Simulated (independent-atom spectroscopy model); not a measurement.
Calculated by the mixture rule from the Elam, Ravel and Sieber tables (narrow beam). Densities come from database cells, mostly DFT-relaxed, and some compounds are hypothetical. Photon energy 150 keV.

Q: Which material comes closest to a target of 0.30 for μ/ρ (cm²/g)?
A. Pr₂Ni₇ (8.666 g/cm³)
B. In₂Co₂O₇ (6.644 g/cm³)
C. LiSmSn (6.275 g/cm³)
D. MgNb₄VO₁₂ (4.622 g/cm³)
E. K₂NaRhF₆ (3.614 g/cm³)
F. HfCoSn (11.585 g/cm³)

A: D. The values are K₂NaRhF₆ 0.2541; MgNb₄VO₁₂ 0.2936; In₂Co₂O₇ 0.3787; Pr₂Ni₇ 0.5045; LiSmSn 0.8244; HfCoSn 0.9770.
